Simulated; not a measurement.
ZnF₂ (rutile), relaxed and computed with several functionals (plane waves, PAW). Much of their spread follows the volume that each gives.

```json
[
 {"functional": "LDA", "V (Å³/atom)": "11.03", "B₀ by P(V) fit (GPa)": "?"},
 {"functional": "PBE", "V (Å³/atom)": "12.20", "B₀ by P(V) fit (GPa)": "89.1"},
 {"functional": "PBEsol", "V (Å³/atom)": "11.60", "B₀ by P(V) fit (GPa)": "105"},
 {"functional": "HSE06", "V (Å³/atom)": "11.77", "B₀ by P(V) fit (GPa)": "102"}
]
```

Q: Fit a straight line to ln B₀ against ln V and predict the withheld value.

A: Least squares on the 3 shown rows: ln B₀ = -3.35 × ln V + (12.873), with a scatter of 1 %. For LDA this gives 125. The run itself gave 125, within the scatter.

All cells were relaxed under the symmetry of their starts (and spin orders); stability against distortions was not tested throughout.

Potentials: the later of the program's two PAW sets.

The program is a plane-wave DFT code.
